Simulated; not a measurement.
HgSe:
```
HgSe
1.0
    4.41437     0.00000     0.00000
   -2.20719     3.82296     0.00000
    0.00000     0.00000     9.89747
Hg Se
3 3
Cartesian
 -1.59569   2.76382   3.29916
  0.61149   1.05914   0.00000
  3.19139   0.00000   6.59831
 -1.08718   1.88304   8.24789
  1.12001   1.93992   4.94873
  2.17435   0.00000   1.64958
```

Relaxed with r²SCAN. Special points in fractions of this cell's reciprocal vectors: Γ (0.000, 0.000, 0.000); M (0.500, 0.000, 0.000); K (0.333, 0.333, 0.000); A (0.000, 0.000, 0.500); L (0.500, 0.000, 0.500); H (0.333, 0.333, 0.500).

List the band energies nearest the valence-band maximum at these points for r²SCAN in a plane-wave PAW code.

In eV from the valence-band maximum; about four levels below and three above (degenerate sets whole), none deeper than 8.9 eV; points with the same levels are listed once.

| k | below | above |
|---|---|---|
| Γ | -1.29 -1.29 -0.21 -0.03 -0.03 | 1.34 3.27 3.27 |
| M | -1.87 -1.06 -0.75 -0.60 | 1.78 2.93 2.94 |
| K | -2.49 -2.49 -1.13 -0.77 -0.77 | 2.37 2.69 2.69 |
| A | -1.21 -1.21 -0.07 -0.07 -0.01 | 2.23 2.23 3.14 |
| L | -1.75 -1.71 -0.72 -0.57 | 1.99 2.67 3.27 |
| H | -1.95 -1.82 -1.82 -0.60 | 2.70 3.31 3.31 |

Space group P3_221. The workflow started from a Materials Project entry (that database holds measured and hypothetical structures alike); the Crystallography Open Database copy checked does not list it. COD files the formula under space group No. 216, so this cell is another polymorph or a model. Whether it is the stable phase at ambient conditions was not checked. The cell was relaxed with r²SCAN under the symmetry of its start; whether a distortion lowers the energy is not shown. A crystal of weakly bound chains computed without a dispersion correction: the cell and the soft elastic constants depend strongly on that. Spin–orbit coupling is left out wherever it is not named.

Potentials: the later of the program's two PAW sets.
